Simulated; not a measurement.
Input and command of a plane-wave DFT calculation:

```yaml
crystal:
  lattice:
    - [4.5728327574, 0.0, 0.0]
    - [0.0, 4.5728327574, 0.0]
    - [0.0, 0.0, 4.5728327574]
  atoms:
    - { symbol: V, position: [0.0, 0.0, 0.0] }
    - { symbol: V, position: [0.5, 0.5, 0.5] }
    - { symbol: Cr, position: [0.0, 0.5, 0.25] }
    - { symbol: Cr, position: [0.0, 0.5, 0.75] }
    - { symbol: Cr, position: [0.25, 0.0, 0.5] }
    - { symbol: Cr, position: [0.75, 0.0, 0.5] }
    - { symbol: Cr, position: [0.5, 0.75, 0.0] }
    - { symbol: Cr, position: [0.5, 0.25, 0.0] }
basis:
  ecutwfc: 420
kpoints:
  mp_grid: { grid: [4, 4, 4] }
hamiltonian:
  xc: pbe
scf:
  occupations: { method: gaussian, width: 0.1 }
  lower_state_search: "off"
output:
  forces: true
  stress: true
  eigenvalues: true
relax:
  adjacent_minimum: "off"
  f_tol: 0.04
  max_steps: 70
  cell: { stress_tol: 0.4 }
```

```bash
dft run input.yaml --threads 1 --pin off --max-ram 2560MiB --backend cpu --events-out ev --progress --plain --runs-dir out
```

Processor: AMD EPYC 7R43 64-Core Processor (Zen 3), 1 thread, on a host shared with other jobs.

Question: How long does it run, and how much memory does it take?

Answer: About 21 s on 1 thread of AMD EPYC 7R43 64-Core Processor (Zen 3) (shared host), peak memory 0.46 GiB. It solves 66 bands at 10 k points (the mesh reduced by the symmetry that the task leaves, which can be less than the crystal's) with about 1935 plane waves (on the last cell), in 25 SCF iterations over 4 ionic steps.
